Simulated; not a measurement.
CdTe (rock salt), conventional cell a = b = c = 6.022 Å, α = β = γ = 90.00°. The calculation uses the primitive cell of 2 atoms, to which meshes and values per cell refer.

The volume is varied about the relaxed value V₀ at fixed cell shape. Symmetry pins the atoms to their sites.

All values below come from PBE-D3(BJ) (plane waves to 420 eV, PAW, scalar-relativistic). k mesh 13×13×13 (Γ-centred), Fermi-Dirac smearing 0.05 eV. Energies are smeared free energies. Stress and pressure are positive under compression. CdTe was relaxed with its symmetry unable to fall. Spin-orbit coupling is left out, though Te is heavy. The relaxation of CdTe began in Pnma and ended in this group. This is one of several known forms of CdTe; the measured ambient cells at hand have space group No. 216. The zero of ΔE is the relaxed starting cell.

| a (Å) | ΔE (meV/atom) | P (GPa) |
|---|---|---|
| 5.8993 | 19 | 3.9 |
| 5.9305 | 10 | 2.8 |
| 5.9614 | 4 | 1.8 |
| 5.9920 | 1 | 0.9 |
| 6.0223 | 0 | 0.0 |
| 6.0522 | 1 | -0.8 |
| 6.0819 | 4 | -1.5 |
| 6.1113 | 9 | -2.1 |
| 6.1404 | 15 | -2.7 |

Derived quantities:

The pressure at the smallest volume comes out as 3.9 GPa and the energy cost of the largest compression is 19 meV/atom. The energy cost of the largest expansion is 15 meV/atom and the bulk modulus B₀ (third-order Birch-Murnaghan fit) comes out as 54.3 GPa. The pressure derivative B₀′ (fit) is 4.9. The equilibrium volume of the fit is 27.31 Å³/atom and the pressure for 5 % compression (fit) comes out as 3.2 GPa.

(Under strain, the slope of the energy per volume gives the stress and its curvature an elastic modulus.)
